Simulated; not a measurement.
Relaxed-ion elastic tensor of GdScO3 (cubic perovskite, Pm-3m) in GPa (Voigt order), PBEsol (plane waves, PAW); density 6.59 g/cm³, 12.60 Å³ per atom.

```tsv
	1	2	3	4	5	6
1	368	72.0	72.0	0.0	0.0	0.0
2	72.0	368	72.0	0.0	0.0	0.0
3	72.0	72.0	368	0.0	0.0	0.0
4	0.0	0.0	0.0	65.5	0.0	0.0
5	0.0	0.0	0.0	0.0	65.5	0.0
6	0.0	0.0	0.0	0.0	0.0	65.5
```

Q: Is the crystal mechanically stable?

A: Yes: the smallest eigenvalue of C is 65.5 GPa.

Q: Work out the Voigt, Reuss and Hill averages.

A: K_V = 171, K_R = 171, K_H = 171; G_V = 98.6, G_R = 84.3, G_H = 91.5 GPa.

Q: Give Young's modulus, Poisson's ratio, Pugh's ratio and the universal anisotropy index.

A: E = 9KG/(3K + G) = 233 GPa; ν = 0.27; K/G = 1.87 (ductile by the Pugh limit of 1.75); A_U = 5G_V/G_R + K_V/K_R − 6 = 0.85.

Q: Estimate the sound speeds and the Debye temperature.

A: v_l = √((K + 4G/3)/ρ) = 6660 m/s, v_t = √(G/ρ) = 3720 m/s, mean 4150 m/s; Θ = (h/k)(3n/4πV)^(1/3) v_m = 530 K.

Q: Give the Zener ratio and Young's modulus along [100], [110] and [111].

A: A = 2C44/(C11 − C12) = 0.44; 1/E = S11 − 2(S11 − S12 − S44/2)Γ with Γ = 0, 1/4, 1/3 gives 345, 199, 174 GPa.

A made-up cell: these elements were put on the sites of a structure type; neither database checked (COD, Materials Project) lists it. COD files the formula under space group No. 62. Its standing as an ambient phase is unchecked. Symmetry was held in the PBEsol relaxation. At this level the phase is dynamically unstable (imaginary phonons). The final state is ferromagnetic, chosen from 3 collinear starts compared on coarse meshes (ties went to the first, and starts can fall back to one state), not a proven ground state. Caveat: open 4f shells can settle in a state that is not the lowest. No Hubbard U is applied. Spin–orbit coupling is left out wherever it is not named.

Potentials: the earlier of the program's two PAW sets. The files were generated under PBE; for other functionals the program regenerates the frozen cores, and for LDA and PBEsol the local potential too.
